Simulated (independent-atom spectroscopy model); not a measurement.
SrLaNdCu₂O₆: ion backscattering

Material: SrLaNdCu₂O₆, density 6.588 g/cm³ (from a DFT-relaxed cell). Calculated for a thin film: kinematic factor at the mean atomic weight, Rutherford cross section in the laboratory frame with L'Ecuyer screening, area = atoms × cross section. Energy loss, isotope splitting and nuclear resonances are left out, resolution is ideal, and atoms about as light as the ion give no peak.

Conditions: 2 MeV ⁴He ions, scattering angle 120°.

```
energy (keV)  assignment  relative intensity  kinematic factor  cross section (b/sr)
         927           O                10.0            0.4635                 0.137
        1655          Cu                46.9            0.8276                  1.92
        1744          Sr                40.3            0.8718                  3.30
        1834          La                90.3            0.9172                  7.40
        1840          Nd               100.0            0.9201                  8.19
```

**Question.** How do the shares of the listed intensity compare with the atomic fractions?

**Answer.** Nd: 34.8 % of the intensity, 9.1 % of the atoms; La: 31.4 % of the intensity, 9.1 % of the atoms; Cu: 16.3 % of the intensity, 18.2 % of the atoms; Sr: 14.0 % of the intensity, 9.1 % of the atoms; O: 3.5 % of the intensity, 54.5 % of the atoms. The Rutherford cross section grows roughly as Z².
